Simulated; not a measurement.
AlN (zinc blende, F-43m), plane-wave PAW PBEsol, all energies at zero smearing, with the estimated change up to a 700 eV cutoff added, with one set of potentials and settings (totals compare only within such a set). Cell of 2 atoms (1 Al, 1 N): -905.921 eV.

```json
[
 {"element": "Al", "reference phase": "Fm-3m, 1 atoms in the cell", "E (eV/atom)": "-524.5512"},
 {"element": "N", "reference phase": "Pa-3, 8 atoms in the cell", "E (eV/atom)": "-378.4910"}
]
```

Formation energy per atom, worked out: (-905.921 − 1×(-524.5512) − 1×(-378.4910))/2 = -1.439 eV/atom (-139 kJ per mol of atoms), at 0 K, without zero-point energy or fitted corrections.

The cell was relaxed with PBEsol under the symmetry of its start. The references are the lowest solids computed at this level, not always the standard phases (solids in place of the gases).

Potentials: the earlier of the program's two PAW sets. The files were generated under PBE; for other functionals the program regenerates the frozen cores, and for LDA and PBEsol the local potential too.
